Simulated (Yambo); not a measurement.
Here is the system:

```xyz
6
Lattice="3.1555 0.0000 0.0000 -1.5777 2.7327 0.0000 0.0000 0.0000 28.4000" Properties=species:S:1:pos:R:3 pbc="T T T"
S      1.5777     0.9109    -4.6050
S      1.5777     0.9109    -1.4744
S      0.0000     1.8218     1.4744
S      0.0000     1.8218     4.6050
Mo     0.0000     0.0000    -3.0373
Mo     0.0000     0.0000     3.0373
```

Workflow: norm-conserving PBE (Quantum ESPRESSO, 80 Ry, without SOC), then G0W0 in Yambo (6×6×1 Γ-centred k mesh, bands 3 to 172 and a 6 Ry block in the screening, 172 bands in G with the Bruneval-Gonze terminator, plasmon pole fitted at 27.2 eV, slab-truncated Coulomb interaction, stochastic integration of W near q = 0).

Q: Give the PBE and G0W0 gaps between the band edges found on this mesh, and say where the edges lie.

A: Edges: Γ → K. PBE: 1.24 eV; G0W0: 1.84 eV. Convergence of the G0W0 settings was not tested. Spin-orbit splittings are left out.

Geometry relaxed with PBE+D3(BJ).
